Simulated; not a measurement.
A run. Input:

Input:
```yaml
crystal:
  lattice:
    - [0.0, 2.745, 2.745]
    - [2.745, 0.0, 2.745]
    - [2.745, 2.745, 0.0]
  atoms:
    - { symbol: Yb, position: [0.0, 0.0, 0.0], spin: 1.0 }
kpoints:
  mp_grid: { grid: [10, 10, 10] }
basis: { xc_grid: 2 }
hamiltonian:
  xc: lda
  pseudopotentials: { kind: paw }
magnetization: { spin_polarized: true }
scf:
  occupations: { method: gaussian, width: 0.1 }
relax:
  f_tol: 0.02
  max_steps: 150
  cell: {}
output: { eigenvalues: true, populations: true }
```

Output (shortened):

```
WARN where an SCF of this run starts from atoms to list the orders of its open shells, Yb (site 0, from 0) starts with 0.44 μB on its 4f shell and 0.44 μB on …
Yb: projections on atomic orbitals take those of the free atom [Kr 4d10] 4f14 5s2 5p6 5d0 6s2, of charge +0.00 (hamiltonian.pseudopotentials.projection_atoms) …
Pseudopotential: Yb, paw, valence charge 24
Functional definition: SPW92
Crystal: 1 atoms, lattice volume = 41.367 Å³
Basis set: ecut = 420 eV, 869 PW (Γ), exchange–correlation on 54×54×54 points (8 copies of the dense FFT grid, shifted against one another)
Bands: 17, of which v1, the nominal top of the filled ones, is band 12 counted from 1 (11 counted from 0)
Symmetry: 48 space group operations
Space group: Fm-3m (ITA 225), of the structure as read, at distance tolerance 3.5e-5 Å
k-points: 47 of 1000
Starting moments: Σ|m| = 1 μB on 1 of 1 site
Mixer restart at iter 1: flushing history
spin=Collinear: Kerker preconditioning applied to the charge; magnetization (m = ρ↑ − ρ↓) channel mixes plain (no charge-response kernel on spin).
WARN: the starting moments were not kept: the SCF closed with an absolute magnetisation of 3.6e-6 μB, where they sum to 1 μB in size (1 site) …
SCF 1 converged in 14 iterations: F = -13560.479111 eV  dr2 = 9.85e-9
relax step   1: F+E_penalty+E_count = -13560.47911096 eV  Δ(F+E_penalty+E_count) = +0.000e0 eV  max|allowed force component| = 0.000e0 eV/Å  Δτ_max = 0.0000 Å  P = -4.495 GPa  Ω = 41.367 Å³  (14 SCF iters, dr2 threshold 1.00e-7 eV, accepted)
Crystal: 1 atoms, lattice volume = 36.843 Å³
Basis set: ecut = 420 eV, 725 PW (Γ), exchange–correlation on 54×54×54 points (8 copies of the dense FFT grid, shifted against one another)
Starting moments: Σ|m| = 1 μB on 1 of 1 site; this step starts from the density that it was given
spin=Collinear: Kerker preconditioning applied to the charge; magnetization (m = ρ↑ − ρ↓) channel mixes plain (no charge-response kernel on spin).
the starting moments were not kept: the SCF closed with an absolute magnetisation of 7.6e-7 μB, where they sum to 1 μB in size (1 site) …
SCF 2 converged in 12 iterations: F = -13560.596133 eV  dr2 = 6.69e-10
relax step   2: F+E_penalty+E_count = -13560.59613285 eV  Δ(F+E_penalty+E_count) = -1.170e-1 eV  max|allowed force component| = 0.000e0 eV/Å  Δτ_max = 0.0000 Å  P = -3.550 GPa  Ω = 36.843 Å³  energy of the carried Pulay correction = +1.613e-3 eV  (12 SCF …
Crystal: 1 atoms, lattice volume = 31.522 Å³
Basis set: ecut = 420 eV, 609 PW (Γ), exchange–correlation on 54×54×54 points (8 copies of the dense FFT grid, shifted against one another)
spin=Collinear: Kerker preconditioning applied to the charge; magnetization (m = ρ↑ − ρ↓) channel mixes plain (no charge-response kernel on spin).
Mixer restart at iter 6: flushing history
the starting moments were not kept: the SCF closed with an absolute magnetisation of 3.7e-6 μB, where they sum to 1 μB in size (1 site) …
SCF 3 converged in 13 iterations: F = -13560.682315 eV  dr2 = 3.19e-8
relax step   3: F+E_penalty+E_count = -13560.68231517 eV  Δ(F+E_penalty+E_count) = -8.618e-2 eV  max|allowed force component| = 0.000e0 eV/Å  Δτ_max = 0.0000 Å  P = -1.233 GPa  Ω = 31.522 Å³  energy of the carried Pulay correction = +3.991e-3 eV  (13 SCF …
Crystal: 1 atoms, lattice volume = 29.278 Å³
Basis set: ecut = 420 eV, 537 PW (Γ), exchange–correlation on 54×54×54 points (8 copies of the dense FFT grid, shifted against one another)
spin=Collinear: Kerker preconditioning applied to the charge; magnetization (m = ρ↑ − ρ↓) channel mixes plain (no charge-response kernel on spin).
the starting moments were not kept: the SCF closed with an absolute magnetisation of 8.2e-6 μB, where they sum to 1 μB in size (1 site) …
SCF 4 converged in 10 iterations: F = -13560.690143 eV  dr2 = 3.03e-8
relax step   4: F+E_penalty+E_count = -13560.69014278 eV  Δ(F+E_penalty+E_count) = -7.828e-3 eV  max|allowed force component| = 0.000e0 eV/Å  Δτ_max = 0.0000 Å  P = +0.383 GPa  Ω = 29.278 Å³  energy of the carried Pulay correction = +5.206e-3 eV  (10 SCF …
Crystal: 1 atoms, lattice volume = 29.780 Å³
Basis set: ecut = 420 eV, 561 PW (Γ), exchange–correlation on 54×54×54 points (8 copies of the dense FFT grid, shifted against one another)
spin=Collinear: Kerker preconditioning applied to the charge; magnetization (m = ρ↑ − ρ↓) channel mixes plain (no charge-response kernel on spin).
the starting moments were not kept: the SCF closed with an absolute magnetisation of 1.0e-5 μB, where they sum to 1 μB in size (1 site) …
SCF 5 converged in 9 iterations: F = -13560.690398 eV  dr2 = 5.92e-8
relax step   5: F+E_penalty+E_count = -13560.69039784 eV  Δ(F+E_penalty+E_count) = -2.551e-4 eV  max|allowed force component| = 0.000e0 eV/Å  Δτ_max = 0.0000 Å  P = -0.030 GPa  Ω = 29.780 Å³  energy of the carried Pulay correction = +4.921e-3 eV  (9 SCF …
Crystal: 1 atoms, lattice volume = 29.780 Å³
Basis set: ecut = 420 eV, 561 PW (Γ), exchange–correlation on 48×48×48 points (8 copies of the dense FFT grid, shifted against one another)
spin=Collinear: Kerker preconditioning applied to the charge; magnetization (m = ρ↑ − ρ↓) channel mixes plain (no charge-response kernel on spin).
the starting moments were not kept: the SCF closed with an absolute magnetisation of 1.9e-9 μB, where they sum to 1 μB in size (1 site) …
SCF 6 converged in 11 iterations: F = -13560.689072 eV  dr2 = 1.60e-13
relax step   6: F+E_penalty+E_count = -13560.68907207 eV  Δ(F+E_penalty+E_count) = +1.326e-3 eV  max|allowed force component| = 0.000e0 eV/Å  Δτ_max = 0.0000 Å  P = -0.129 GPa  Ω = 29.780 Å³  stress off target by 1.29e-1 GPa  SCF on the basis re-selected at …
Crystal: 1 atoms, lattice volume = 29.625 Å³
spin=Collinear: Kerker preconditioning applied to the charge; magnetization (m = ρ↑ − ρ↓) channel mixes plain (no charge-response kernel on spin).
the starting moments were not kept: the SCF closed with an absolute magnetisation of 3.6e-7 μB, where they sum to 1 μB in size (1 site) …
SCF 7 converged in 8 iterations: F = -13560.689181 eV  dr2 = 1.61e-8
relax step   7: F+E_penalty+E_count = -13560.68918139 eV  Δ(F+E_penalty+E_count) = -1.093e-4 eV  max|allowed force component| = 0.000e0 eV/Å  Δτ_max = 0.0000 Å  P = -0.004 GPa  Ω = 29.625 Å³  energy of the carried Pulay correction = +4.427e-5 eV  (8 SCF …
Crystal: 1 atoms, lattice volume = 29.625 Å³
spin=Collinear: Kerker preconditioning applied to the charge; magnetization (m = ρ↑ − ρ↓) channel mixes plain (no charge-response kernel on spin).
the starting moments were not kept: the SCF closed with an absolute magnetisation of 3.4e-10 μB, where they sum to 1 μB in size (1 site) …
SCF 8 converged in 10 iterations: F = -13560.689133 eV  dr2 = 1.18e-13
relax step   8: F+E_penalty+E_count = -13560.68913293 eV  Δ(F+E_penalty+E_count) = +4.846e-5 eV  max|allowed force component| = 0.000e0 eV/Å  Δτ_max = 0.0000 Å  P = -0.006 GPa  Ω = 29.625 Å³  stress off target by 6.19e-3 GPa  SCF on the basis re-selected at …
the relaxation's final electronic state is not compared with the one that a single-point calculation of its input finds at the relaxed geometry …
SCF converged after 10 iterations
Magnetization:  0.0000 μB (12.0000 up, 12.0000 down)
Absolute magnetization: 0.0000 μB (∫|ρ↑−ρ↓|, with the PAW one-centre terms)
Spin contamination: 0.0000 ħ² per cell (⟨S²⟩ above its minimum at these occupations)
Free energy (F): -13560.689133 eV
Harris-Foulkes:  -13560.689133 eV  (|F-HF|=0.00e0)
Internal energy: -13560.681784 eV  (E = F + TS)
E sigma→0 (E₀):  -13560.685458 eV
Entropy (-TS):   -0.007349 eV (-7.349 meV/atom)
Fermi energy:    12.888534 eV
--- Per-component energies (eV) ---
  E_band       = 54.094254
  E_kinetic    = 358.685944
  E_local      = -5880.510018  (includes V_loc(G=0)·N_el)
  E_nonlocal   = 555.737795
  E_hartree    = 2555.583897
  E_xc         = -163.080525
  E_vxc        = -204.502953  (∫ρ·V_xc dr)
  E_paw        = -7118.212866  (= ΣΔE_a)
  E_vpaw       = 113.515656  (= ΣTr[D̂ρ^β])
  E_aug_tail   = 0.000002  (compensation charges beyond the density's cutoff)
  E_ewald      = -3871.069778
  E_core_change = 2.183765  (= ΣΔE_core)
  E_smearing   = -0.007349  (= −TS)
  E_closure    =  0.000000  (closes the sum)
  Σ components = -13560.689133   (vs F -13560.689133, Δ=0.00e0)
--- Forces (eV/Å), atoms counted from 1 ---
  atom   1  Yb     0.00000000     0.00000000     0.00000000
  max |Σ_I F_I| component: 0.0 eV/Å
--- Stress (GPa, compression-positive) ---
       -0.006188       0.000000       0.000000
        0.000000      -0.006188       0.000000
        0.000000       0.000000      -0.006188
  P = ⅓ Tr σ = -0.0062 GPa (-0.062 kbar)
--- Band table (eV; the first three rows and the last of 94) ---
  k-point 0 ↑: bands = ["-38.5701", "-10.6238", "-10.6238", "-10.6238", "7.3539", "12.2941", "12.4335", "12.4335", "12.4335", "12.5867", "12.5867", "12.5867", "15.8811", "15.8811", "15.8811", "18.4565", "18.4565"]
  k-point 1 ↑: bands = ["-38.5663", "-10.6898", "-10.6321", "-10.6321", "7.6402", "12.2959", "12.4273", "12.4412", "12.4412", "12.5672", "12.5672", "12.5872", "15.5541", "16.0251", "16.0251", "18.2908", "18.2908"]
  k-point 2 ↑: bands = ["-38.5560", "-10.8584", "-10.6536", "-10.6536", "8.4311", "12.3054", "12.4113", "12.4608", "12.4608", "12.5263", "12.5263", "12.5884", "14.8721", "16.2236", "16.2236", "18.1944", "18.1944"]
  k-point 46 ↓: bands = ["-38.5156", "-11.1046", "-10.9886", "-10.8641", "12.1931", "12.4057", "12.4345", "12.4411", "12.4681", "12.4823", "12.5156", "12.7537", "13.4892", "14.3251", "16.6587", "20.9968", "21.5932"]
--- Relaxed structure (6 steps of the walk, 6 accepted, 2 SCFs on fresh bases) ---
  F+E_penalty+E_count = -13560.68913293 eV   max|allowed force component| = 0.000e0 eV/Å   (the final SCF, on the basis selected at the relaxed cell)
  cell:  # Å, volume = 29.6250 Å³
    - [0.0, 2.4558937142365185, 2.4558937142365185]
    - [2.4558937142365185, 0.0, 2.4558937142365185]
    - [2.4558937142365185, 2.4558937142365185, 0.0]
  atoms:
    - { symbol: Yb, position: [0.0, 0.0, 0.0] }
--- Löwdin populations: 1 site ---
  site symbol       q [e]    m [muB]
     0     Yb     23.9863     0.0000
  spilling = 0.000569 (of n_electrons = 24.000000)
```

Cost: about 50 core-seconds (a rough figure) on shared cores.

The cell was relaxed with LDA under the symmetry of its start. The workflow began spin-polarised and lost its moments. The 4f shell is in the valence. No Hubbard U is applied. Scalar-relativistic: spin–orbit coupling is off unless named, which matters more the heavier the elements.

Potentials: the later of the program's two PAW sets.

The program is a plane-wave DFT code.
